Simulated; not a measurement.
## Magnetic orders of CoIr

These are results of DFT PBE, scalar-relativistic, plane waves, PAW, not measurements.

```yaml
crystal:
  lattice:
    - [2.67464, 0.00000, 0.00000]
    - [-1.33732, 2.31631, 0.00000]
    - [0.00000, 0.00000, 4.10252]
  atoms:
    - { symbol: Co, position: [0.00000, 0.00000, 0.00000] }
    - { symbol: Ir, position: [0.66667, 0.33333, 0.50000] }
```

The plane-wave cutoff is 420 eV, the Γ-centred k-mesh is 18×18×10 and the occupation rule is Gaussian smearing, 0.1 eV. The list of starting moments (μB, in atom order) is 3 1. The check for lower electronic states after the SCF is off.

Signs run over the atoms with starting moments. A propagation vector, in units of the reciprocal vectors, doubles the cell, which takes an equally dense mesh. The large starts are 4.5 2.5 μB. The small starts are 0.5 0.5 μB. Spin–orbit coupling is left out, which for heavy magnetic ions can matter as much as these differences. Site moments are spin moments in atom-centred spheres that scale with the neighbour distance. The states are those that the runs reached from these starts; a lower one can exist.

Problem. Starts tried: no spin; ferromagnetic; large parallel starting moments; ferrimagnetic in the cell, signs +-; antiferromagnetic, doubled cell, propagation vector (0, 0, 1/2); antiferromagnetic, doubled cell, propagation vector (0, 1/2, 0); small parallel starting moments. Which state comes out lowest, and what are the moments?

Solution. The lowest state is antiferromagnetic, reached from the start “antiferromagnetic, doubled cell, propagation vector (0, 0, 1/2)”, with site moments (μB) Co +1.60, Co -1.60.

| start | ends | energy above lowest (meV/atom) | site moments (μB) | gap on mesh (eV) | P (GPa) |
| --- | --- | --- | --- | --- | --- |
| no spin | non-magnetic | 82.9 | none over 0.05 | metal | -0.7 |
| ferromagnetic | ferromagnetic | 22.3 | Co +1.57, Ir +0.24 | metal | 5.1 |
| large parallel starting moments | ferromagnetic | 22.3 | Co +1.57, Ir +0.24 | metal | 5.1 |
| ferrimagnetic in the cell, signs +- | ferromagnetic | 22.3 | Co +1.57, Ir +0.24 | metal | 5.1 |
| antiferromagnetic, doubled cell, propagation vector (0, 0, 1/2) | antiferromagnetic | 0.00 | Co +1.60, Co -1.60 | metal | 4.6 |
| antiferromagnetic, doubled cell, propagation vector (0, 1/2, 0) | antiferromagnetic | 68.8 | Co +0.99, Ir +0.07, Co -0.99, Ir -0.07 | metal | 1.8 |
| small parallel starting moments | ferromagnetic | 22.3 | Co +1.57, Ir +0.24 | metal | 5.1 |

Cost: 7 runs of about 6 core-minutes in all, on Arm Neoverse V2 (shared hosts).